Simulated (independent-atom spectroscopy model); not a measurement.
**X-ray reflectivity of Al₂O₃ / W / SrTiO₃**

Simulated: specular X-ray reflectivity by Parratt recursion with Névot-Croce roughness and Henke factors; no beam divergence or background; θ is the grazing angle of incidence, not 2θ. Photon energy 6930.3 eV; layers from the top.

| layer | density (g/cm³) | thickness (nm) | roughness of its top (nm) |
| --- | --- | --- | --- |
| Al₂O₃ | 3.59 | 12.6 | 0.89 |
| W | 18.07 | 4.11 | 0.95 |
| SrTiO₃ | 5.12 | substrate | 0.52 |

| θ (°) | log₁₀ R |
| --- | --- |
| 0.1 | 0.00 |
| 0.15 | -0.01 |
| 0.2 | -0.01 |
| 0.25 | -0.02 |
| 0.3 | -0.03 |
| 0.35 | -0.06 |
| 0.4 | -0.19 |
| 0.45 | -0.40 |
| 0.5 | -0.42 |
| 0.55 | -0.43 |
| 0.6 | -0.53 |
| 0.65 | -0.72 |
| 0.7 | -0.94 |
| 0.75 | -1.10 |
| 0.8 | -1.17 |
| 0.85 | -1.25 |
| 0.9 | -1.41 |
| 0.95 | -1.66 |
| 1 | -1.97 |
| 1.05 | -2.24 |
| 1.1 | -2.38 |
| 1.15 | -2.50 |
| 1.2 | -2.72 |
| 1.25 | -3.11 |
| 1.3 | -3.77 |
| 1.35 | -4.03 |
| 1.4 | -3.69 |
| 1.45 | -3.61 |
| 1.5 | -3.71 |
| 1.55 | -3.83 |
| 1.6 | -3.77 |
| 1.65 | -3.64 |
| 1.7 | -3.59 |
| 1.75 | -3.62 |
| 1.8 | -3.73 |
| 1.85 | -3.87 |
| 1.9 | -3.96 |
| 1.95 | -4.00 |
| 2 | -4.04 |
| 2.05 | -4.13 |

The reflectivity stays below one half from 0.45° on. Away from its ends the grid shows 2 minima deeper than 0.02 in log₁₀ R, and log₁₀ R is -4.1 at 2.05°.
